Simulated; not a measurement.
Monolayer C (graphdiyne-type, P6/mmm in the vacuum cell, 18 atoms) under equal strain ε along x and y, atoms relaxed, plane-wave PAW r²SCAN+D4. Strained cells keep size and symmetry, so buckling is not allowed; words on stability below refer to the unstrained layer.

```tsv
ε (%)	tension xx (N/m)	gap on the k-mesh (eV)
-4	?	?
-2	-5.13	0.52
0	0.00	0.59
2	4.20	0.68
4	7.60	0.77
```

Question: Fit the shown tensions and predict the withheld one.

Answer: A parabola gives σ = -0.02 + 233.6ε + (-1081)ε² N/m, whose slope estimates C11 + C12. At ε = -0.04 that is -11.09 N/m. The run itself gave -11.33 N/m.

Question: Do the same for the gap, with a straight line.

Answer: E_g = 0.60 + (4.20)ε eV gives 0.43 eV. The run gave 0.45 eV.

The layer was typed in or built on a layer type; whether it exists free-standing was not checked. It is flat by the symmetry kept. The r²SCAN+D4 relaxation kept the symmetry of its start; its stability against distortions is not shown here.

Potentials: the later of the program's two PAW sets.
